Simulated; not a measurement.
YbAs:
```cif
data_As4Yb4
_chemical_formula_sum 'Yb4 As4'
_space_group_name_H-M_alt 'Fm-3m'
_space_group_IT_number 225
_space_group_name_Hall '-F 4 2 3'
_cell_length_a 5.69510
_cell_length_b 5.69510
_cell_length_c 5.69510
_cell_angle_alpha 90.000
_cell_angle_beta 90.000
_cell_angle_gamma 90.000
loop_
_atom_site_label
_atom_site_type_symbol
_atom_site_symmetry_multiplicity
_atom_site_Wyckoff_symbol
_atom_site_fract_x
_atom_site_fract_y
_atom_site_fract_z
_atom_site_occupancy
Yb1 Yb 4 a 0.00000 0.00000 0.00000 1
As1 As 4 b 0.50000 0.50000 0.50000 1
```
(The calculation used a cell of 2 atoms; values per cell refer to that cell.)

A property workflow with plane-wave PAW PBEsol, all on one shared machine, so costs are rough. They are CPU times relative to one bare SCF run on the 12×12×12 mesh, and much of their spread comes from the meshes listed.

```json
[
 {"step": "first relaxation (coarse mesh)", "k-mesh, cutoff": "7×7×7, 420 eV", "relative cost": "3"},
 {"step": "final relaxation", "k-mesh, cutoff": "12×12×12, 420 eV", "relative cost": "4"},
 {"step": "SCF, bands and DOS", "k-mesh, cutoff": "12×12×12, 420 eV", "relative cost": "(withheld)"},
 {"step": "SCF and bands with spin–orbit coupling", "k-mesh, cutoff": "9×9×9, 420 eV", "relative cost": "7"},
 {"step": "elastic tensor (finite strains)", "k-mesh, cutoff": "18×18×18, 420 eV", "relative cost": "(withheld)"},
 {"step": "Bader charges", "k-mesh, cutoff": "12×12×12, 420 eV", "relative cost": "(withheld)"},
 {"step": "six volumes for the equation of state", "k-mesh, cutoff": "12×12×12, 420 eV", "relative cost": "6"}
]
```

Estimate the withheld costs.


- Bader charges, relative cost: 4
- SCF, bands and DOS, relative cost: 4
- elastic tensor (finite strains), relative cost: 40

Two routes to the bulk modulus. The equation of state gives 64.8 GPa at cost 6; the elastic tensor gives K_Reuss = 65.4 GPa at cost 40, with the shear constants besides. The equation of state is cheaper, in part as the elastic run took a denser mesh. The moduli differ by 0.8 %.

The workflow started from an entry of the Crystallography Open Database (COD). Whether it is the stable phase at ambient conditions was not checked. The cell was relaxed with PBEsol under the symmetry of its start; whether a distortion lowers the energy is not shown. The workflow began spin-polarised and lost its moments, so all values are for a non-magnetic state. Real Yb³⁺ (4f¹³) carries a local moment, and a magnetic state may lie lower, so both moduli may be off despite their agreement. The 4f shell is in the valence. No Hubbard U is applied. As this level gives no gap, shear constants depend on the k-mesh and smearing (Fermi–Dirac, 0.1 eV here). Scalar-relativistic: spin–orbit coupling is off unless named, which matters more the heavier the elements.

Potentials: the later of the program's two PAW sets.
